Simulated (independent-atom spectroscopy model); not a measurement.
Microprobe k-ratios of ErCuGe

Material: ErCuGe, density 9.254 g/cm³ (from a DFT-relaxed cell). k-ratios are calculated against notional pure-element standards by Monte Carlo with 8000 tracks; absorption is included, secondary fluorescence is not, and H to Be give no line.

Input settings:

```yaml
task: "epma"
elements: ["Er", "Cu", "Ge"]
counts: [1, 1, 1]
density: 9.254   # g/cm^3
beam_energy: 15.0   # keV
take_off_angle: 40   # deg
```

Beam 15 keV at normal incidence, take-off angle 40°.

```tsv
line	mass share (%)	k-ratio	k / mass fraction	escaping fraction	mean depth (nm)
Er Lα	55.1	0.505	0.92	0.97	130
Cu Kα	20.9	0.237	1.13	0.98	120
Ge Lα	23.9	0.175	0.73	0.49	200
```

Run: 0.64 s of CPU time on 1 thread of Intel(R) Xeon(R) Processor @ 2.60GHz (shared host), peak memory 0.87 GiB. The time includes the standards where they had not yet been cached.
